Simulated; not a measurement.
Values for one crystal, relaxed and computed with PBE in a plane-wave PAW code; other levels are named.

```yaml
volume_per_atom: 29.76 Å³
band_gap: 0.54 eV (direct)
valence_band_maximum: at Γ
Formation energy from the elements (no fitted shifts): -0.63 eV/atom
conduction_band_minimum: at Γ
```

Task: Which of these materials gives this?
A. CdSe, wurtzite
B. MnS, nearly rock salt
C. AlN, rock salt
D. CaO, rock salt

Result: A, CdSe, wurtzite

Space group P6_3mc (wurtzite). The PBE relaxation kept the symmetry of its start. The references are the lowest solids computed at this level, not always the standard phases. Scalar-relativistic: spin–orbit coupling is off unless named, which matters more the heavier the elements.

Potentials: the later of the program's two PAW sets.
